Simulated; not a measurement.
InP:
```cif
data_In2P2
_chemical_formula_sum 'In2 P2'
_space_group_name_H-M_alt 'P63mc'
_space_group_IT_number 186
_space_group_name_Hall 'P 6c -2c'
_cell_length_a 4.16917
_cell_length_b 4.16917
_cell_length_c 6.84488
_cell_angle_alpha 90.000
_cell_angle_beta 90.000
_cell_angle_gamma 120.000
loop_
_atom_site_label
_atom_site_type_symbol
_atom_site_symmetry_multiplicity
_atom_site_Wyckoff_symbol
_atom_site_fract_x
_atom_site_fract_y
_atom_site_fract_z
_atom_site_occupancy
In1 In 2 b 0.33333 0.66667 0.00024 1
P1 P 2 b 0.33333 0.66667 0.37476 1
```

Relaxed at zero pressure with the unnamed program at the r²SCAN level (PAW).

Question: The volume is lowered by 6 % and shape and atoms relax at that volume. What pressure results, and how do the axes share the change?

Answer: 4.8 GPa; a -2.1 %, b -2.1 %, c -1.9 %; the energy rises by 22 meV/atom.

Question: The gap sampled on the k-mesh is 1.10 eV before. And after?

Answer: 1.46 eV.

Question: Give the new structure.

Answer: 
Space group P6₃mc (No. 186); a = 4.0813 Å, b = 4.0813 Å, c = 6.7141 Å, α = 90.00°, β = 90.00°, γ = 120.00°

| atom | site | symmetry | x | y | z |
|---|---|---|---|---|---|
| In | 2b | 3m. | 0.3333 | 0.6667 | 0.0006 |
| P | 2b | 3m. | 0.3333 | 0.6667 | 0.3744 |

The phase is kept; no other phase was compared at this pressure.

Space group P6_3mc (wurtzite). The first step of the workflow began from a Materials Project structure, measured or hypothetical; the Crystallography Open Database copy checked does not list it. It is not the phase usual at ambient conditions (space group No. 216). The r²SCAN relaxation kept the symmetry of its start; its stability against distortions is not shown here. Spin–orbit coupling is left out wherever it is not named.

Potentials: the later of the program's two PAW sets.
